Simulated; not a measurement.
## HfCo3B2 under strain

Level of theory: DFT r2SCAN, scalar-relativistic, plane waves, PAW. (500 eV cutoff, 12×12×12 k-mesh, Gaussian smearing of 0.10 eV, no spin polarisation)

Reference structure (relaxed):

```xyz
6
Lattice="4.7843 0.0000 0.0000 -2.3922 4.1433 0.0000 0.0000 0.0000 3.0338" Properties=species:S:1:pos:R:3 pbc="T T T"
Hf    0.0000    0.0000    0.0000
Co    2.3922    0.0000    1.5169
Co    1.1961    2.0717    1.5169
Co   -1.1961    2.0717    1.5169
B     0.0000    2.7622    0.0000
B     2.3922    1.3811    0.0000
```

Deformation: biaxial strain in the a-b plane, with the length and tilt of c and the atoms relaxed, all within the symmetry that the strain leaves. Energies are extrapolated to zero smearing.

Spin–orbit coupling is left out, which can shift energies with elements as heavy as these.

```csv
strain (%),ΔE (meV/atom),a (Å),b (Å),c (Å)
-4.0,56.7,4.593,4.593,3.124
-2.0,13.2,4.689,4.689,3.079
+0.0,0.0,4.784,4.784,3.034
+2.0,11.6,4.880,4.880,2.981
+4.0,37.9,4.976,4.976,2.899
```

What stiffness (1/V) d²E/dε² at zero strain does a cubic fit over all points give?

A cubic fit gives (1/V) d²E/dε² = 938 GPa at zero strain (twice the biaxial modulus).

How does the free axis c answer a small strain?

Between the innermost points its strain is -0.81 times the applied one.

Wall-clock times with 6 atoms in the input, where recorded: r2SCAN single point, 53 s on one thread of Intel Xeon at 2.7 GHz; r2SCAN cell relaxation (4 runs), 2.9 to 5.9 min each on one thread of Arm Neoverse V2. Each time covers all that its run computed. The hosts were shared, and the program was a development build.
